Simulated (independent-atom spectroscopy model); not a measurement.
## Ba₂S₃: photoelectron survey

Material: Ba₂S₃, density 4.107 g/cm³ (from a DFT-relaxed cell). Simulated survey. Each area is atoms × Dirac-Hartree-Slater cross section × dipole angular factor (unpolarised light) × TPP-2M mean free path, with flat transmission and tabulated elemental binding energies, so there are no chemical shifts. The TPP-2M gap parameter is set to 0, which shortens the paths if the solid is an insulator. At this photon energy non-dipole terms are ignored and TPP-2M is extrapolated. Listed are full shells bound by more than 14 eV, with kinetic energy above 150 eV and area above 1 % of the strongest (a doublet is listed only if both partners pass the cuts on binding and kinetic energy, and then whole if its stronger partner passes 1 %); Auger lines and the 2s levels of N, O and F are left out, and shallow levels are bands in real solids.

Conditions: photon energy 5414.7 eV, 90° between source and analyser.

```
binding energy (eV)  assignment  relative intensity
               14.8    Ba 5p3/2                 2.6
               17.0    Ba 5p1/2                 1.5
               30.3       Ba 5s                 2.1
               89.9    Ba 4d5/2                 7.3
               92.6    Ba 4d3/2                 5.3
              162.5     S 2p3/2                 1.7
              163.6     S 2p1/2                0.89
              178.6    Ba 4p3/2                17.9
              192.0    Ba 4p1/2                 9.9
              230.9        S 2s                10.1
              253.5       Ba 4s                11.2
              780.5    Ba 3d5/2                37.5
              795.7    Ba 3d3/2                27.3
             1063.0    Ba 3p3/2                75.6
             1137.0    Ba 3p1/2                40.8
             1293.0       Ba 3s                39.7
             2472.0        S 1s               100.0
```

Question: How do the shares of the listed intensity compare with the atomic fractions?

Answer: Ba: 71.2 % of the intensity, 40.0 % of the atoms; S: 28.8 % of the intensity, 60.0 % of the atoms. Subshell cross sections and mean free paths differ from peak to peak.
